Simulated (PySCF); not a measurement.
A molecule has these computed properties:

```
Item                                                                                         Value
----------------------------------------------------------------------------------------  --------
highest occupied level (PBE/def2-TZVP, PySCF; gas phase, geometry PBE-D3(BJ)/def2-SVP)    -5.61 eV
highest occupied level (ωB97X/def2-TZVP, PySCF; gas phase, geometry PBE-D3(BJ)/def2-SVP)  -9.11 eV
orbital gap (ωB97X/def2-TZVP, PySCF; gas phase, geometry PBE-D3(BJ)/def2-SVP)             10.10 eV
dipole moment (PBE/def2-TZVP, PySCF; gas phase, geometry PBE-D3(BJ)/def2-SVP)               1.74 D
dipole moment (ωB97X/def2-TZVP, PySCF; gas phase, geometry PBE-D3(BJ)/def2-SVP)             1.84 D
orbital gap (PBE/def2-TZVP, PySCF; gas phase, geometry PBE-D3(BJ)/def2-SVP)                3.48 eV
```

Identify it.
A) CH5FO2Si2 (SMILES F[Si@H]1OC[SiH2]O1)
B) C5H4F2O (SMILES C=C1OC=C(F)[C@H]1F)
C) C3H8O2Si (SMILES C=C[Si](C)(O)O)
D) C2H4Cl2Ge (SMILES C=[CH][GeH]([Cl])[Cl])

B, C5H4F2O (SMILES C=C1OC=C(F)[C@H]1F). The others differ: CH5FO2Si2 (SMILES F[Si@H]1OC[SiH2]O1) has orbital gap 5.81 eV (PBE/def2-TZVP, PySCF; gas phase, geometry B3LYP-D3(BJ)/def2-SVP) and highest occupied level -7.00 eV (PBE/def2-TZVP, PySCF; gas phase, geometry B3LYP-D3(BJ)/def2-SVP); C3H8O2Si (SMILES C=C[Si](C)(O)O) has orbital gap 5.23 eV (PBE/def2-TZVP, PySCF; gas phase, geometry PBE0-D3(BJ)/def2-SVP) and highest occupied level -6.73 eV (PBE/def2-TZVP, PySCF; gas phase, geometry PBE0-D3(BJ)/def2-SVP); C2H4Cl2Ge (SMILES C=[CH][GeH]([Cl])[Cl]) has orbital gap 5.22 eV (PBE/def2-TZVP, PySCF; gas phase, geometry PBE0-D3(BJ)/def2-SVP) and highest occupied level -7.38 eV (PBE/def2-TZVP, PySCF; gas phase, geometry PBE0-D3(BJ)/def2-SVP).
